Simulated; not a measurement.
A starting guess for YSi:

```
CELL_PARAMETERS angstrom
      0.00000     3.03302     3.03302
      3.03302     0.00000     3.03302
      3.03302     3.03302     0.00000
ATOMIC_POSITIONS crystal
  Si 0.00000 0.00000 0.00000
  Y  0.50000 0.50000 0.50000
```

Question: What pressure does the unnamed program at the PBE level (PAW) find here?

Answer: -6.5 GPa.

Question: Cell and atoms are relaxed under the start's symmetry. What changes?

Answer: The volume shrinks by 11.5 % and the energy changes by -73 meV/atom; space group Fm-3m. Structure at the end of this first relaxation, on a coarse k-mesh:
```
CELL_PARAMETERS angstrom
      0.00000     2.91153     2.91153
      2.91153     0.00000     2.91153
      2.91153     2.91153     0.00000
ATOMIC_POSITIONS crystal
  Si 0.00000 0.00000 0.00000
  Y  0.50000 0.50000 0.50000
```

A made-up cell: these elements were put on the sites of a structure type; neither database checked (COD, Materials Project) lists it. Its standing as an ambient phase is unchecked. The cell was relaxed with PBE under the symmetry of its start; whether a distortion lowers the energy is not shown. The run is not spin-polarised.

Potentials: the later of the program's two PAW sets.
